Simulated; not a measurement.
HfRu: stiffness from a series of strains

```yaml
crystal:
  lattice:
    - [3.22500, 0.00000, 0.00000]
    - [0.00000, 3.22500, 0.00000]
    - [0.00000, 0.00000, 3.22500]
  atoms:
    - { symbol: Hf, position: [0.00000, 0.00000, 0.00000] }
    - { symbol: Ru, position: [0.50000, 0.50000, 0.50000] }
```

Atoms are numbered in the order listed.

The conventional cell has a = 3.225 Å, b = 3.225 Å, c = 3.225 Å, α = 90.00°, β = 90.00°, γ = 90.00°. Hf (atom 1) has 8 Ru at 2.79 Å as nearest neighbours. Around Ru (atom 2) lie 8 Hf at 2.79 Å.

The cell comes from COD entry 1523508, which wasn't checked; take it as a given geometry.

No spin–orbit coupling, which matters for the heavy atoms here.

Method: DFT, PBEsol, all-electron LAPW, scalar-relativistic.

Settings: a Γ-centred 11×11×11 k mesh, Fermi–Dirac smearing of 0.08 eV, basis error target 0.5 meV/atom, no spin polarisation.

The strain is applied along the Cartesian axes of the cell as listed (the other components stay zero). Fractional coordinates are held (clamped ions).

σ is the change of stress from the unstrained cell, whose pressure is -3.03 GPa (positive in compression); in σ tension is positive, so slopes are stress–strain coefficients at that pressure. In a metal the k mesh adds noise.

Only quantities that a quadratic follows smoothly over the whole series are listed; rougher ones are left out.

```
εxx = εyy  σzz (GPa)  σxx (GPa)
  -0.0200      -5.15     -10.55
   0.0000       0.00       0.00
   0.0100       2.07       4.67
   0.0200       3.88       8.94
```

(1) Fit the series and read off the stiffness at zero strain.

(2) One run, at εxx = εyy = -0.0100, is withheld. Predict its row.

Results:

(1) Least-squares fits y = p0 + p1 x + p2 x² to the rows give σzz (GPa): p1 = 226, p2 = -1600; σxx (GPa): p1 = 487, p2 = -2000. So 2 C12 = 226 GPa and C11 + C12 = 487 GPa.

(2) The fits give -2.42, -5.07; the run gave -2.39, -5.06.

Timing: 5 timed runs behind this (inputs of 2 atoms) took 25 to 85 s of wall time each (median 78 s), on one thread of Arm Neoverse V1 or Intel Xeon 6975P-C (Granite Rapids). Launch command: `dft run input.yaml --threads 1 --pin off --max-ram 3072MiB --backend cpu --events-out ev --progress --plain --runs-dir out`. The hosts were shared with other jobs. The program was a development build.
